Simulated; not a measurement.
Consider the following.

PRu:
```
PRu
1.0
    2.91538     0.00000     0.00000
    0.00000     2.91538     0.00000
    0.00000     0.00000     2.91538
Ru P
1 1
Direct
  0.00000   0.00000   0.00000
  0.50000   0.50000   0.50000
```

This is the PBEsol-relaxed structure.

Problem. All from plane-wave PAW PBEsol, unless another level is named. Estimate the electronic character.

Solution. metallic (no gap).

Problem. And the density of states at the Fermi level?

Solution. 0.85 states/eV per atom (mean over ±0.08 eV).

Problem. What about the formation energy from the elements (no fitted shifts)?

Solution. -0.32 eV/atom.

Problem. Give the gap with spin–orbit coupling.

Solution. none (metallic).

Space group Pm-3m (CsCl type). A made-up cell: these elements were put on the sites of a structure type; neither database checked (COD, Materials Project) lists it. Its standing as an ambient phase is unchecked. The cell was relaxed with PBEsol under the symmetry of its start; whether a distortion lowers the energy is not shown. No spin polarisation was allowed. The references are the lowest solids computed at this level, not always the standard phases. Spin–orbit coupling is left out wherever it is not named.

Potentials: the earlier of the program's two PAW sets. The files were generated under PBE; for other functionals the program regenerates the frozen cores, and for LDA and PBEsol the local potential too.
